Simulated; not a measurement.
BaO:
```cif
data_Ba4O4
_chemical_formula_sum 'Ba4 O4'
_space_group_name_H-M_alt 'Fm-3m'
_space_group_IT_number 225
_space_group_name_Hall '-F 4 2 3'
_cell_length_a 5.54368
_cell_length_b 5.54368
_cell_length_c 5.54368
_cell_angle_alpha 90.000
_cell_angle_beta 90.000
_cell_angle_gamma 90.000
loop_
_atom_site_label
_atom_site_type_symbol
_atom_site_symmetry_multiplicity
_atom_site_Wyckoff_symbol
_atom_site_fract_x
_atom_site_fract_y
_atom_site_fract_z
_atom_site_occupancy
Ba1 Ba 4 a 0.00000 0.00000 0.00000 1
O1 O 4 b 0.50000 0.50000 0.50000 1
```
(The calculation used a cell of 2 atoms; values per cell refer to that cell.)

Relaxed with r²SCAN.

Question: Decompose the optical modes at the zone centre into irreducible representations, and say which are infrared and Raman allowed.

Answer: Point group m-3m: Γ_opt = T1u. Infrared: T1u. Raman: none.

Question: Assign frequencies (DFPT, plane-wave PAW r²SCAN; without the LO–TO term).

Answer: T1u 103 cm⁻¹.

The r²SCAN relaxation kept the symmetry of its start. Scalar-relativistic: spin–orbit coupling is off unless named, which matters more the heavier the elements.

Potentials: the earlier of the program's two PAW sets. The files were generated under PBE; for other functionals the program regenerates the frozen cores, and for LDA and PBEsol the local potential too.
